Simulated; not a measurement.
The relaxed structure here is a generated cell of BN: the first start was made by a random draw of sites in a space group, and the end was not matched to a known phase here, so it may be hypothetical. Known forms of BN include space group No. 186, 194, 216.

A relaxed structure of BN. Space group I4mm (No. 107). These are PBE (plane waves to 420 eV, PAW, scalar-relativistic) values and carry that method's errors.

```xyz
2
Lattice="-1.1918 1.1918 2.0296 1.1918 -1.1918 2.0296 1.1918 1.1918 -2.0296" Properties=species:S:1:pos:R:3 pbc="T T T"
B      0.0000     0.0000     4.0577
N      0.0000     0.0000     1.5183
```

```json
{
  "volume_per_atom": "5.77 Å³",
  "density": "3.57 g/cm³",
  "band_gap": "no gap (metallic)",
  "Density of states at the Fermi level": "about 0.077 states/eV/atom (0.05 eV Fermi–Dirac broadening, 27×27×27 k-mesh)",
  "shortest_distances": "B–N 1.52 Å; B–B 2.38 Å; N–N 2.38 Å",
  "k-mesh": "27×27×27"
}
```

No spin polarisation in the result.

The run could not lower the symmetry of its start; a shaken copy of this end point relaxes with PBE to F-43m (No. 216), 1.37 eV/atom lower.
